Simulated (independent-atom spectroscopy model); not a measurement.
# Angle-resolved photoemission from 4.3 nm MgO on Si

Model calculation of the angle-resolved photoelectron peak ratio of a uniform film on a substrate, with effective attenuation lengths from TPP-2M inelastic mean free paths (nominal band gaps) corrected for elastic scattering by the single-scattering albedo, Dirac-Hartree-Slater cross sections, magic-angle geometry in the dipole approximation. Angles are from the surface normal. Film MgO (3.41 g/cm³) on Si (2.33 g/cm³), photon energy 1486.7 eV, peaks Mg 1s (film) and Si 2s (substrate).

Attenuation lengths: 0.556 nm for the film peak in the film, 2.76 nm for the substrate peak in the film and 2.75 nm in the substrate.

The ratio is R = R∞·[1 − exp(−d/(L_f cos θ))]/exp(−d/(L_s cos θ)), with L_f and L_s the first two lengths and R∞ = 2.471 the ratio of the bulk signals, which holds the third.

```csv
emission angle (°),film/substrate ratio
0,11.7
10,12.0
20,13.0
30,14.9
40,18.9
45,22.4
50,27.9
55,37.3
```
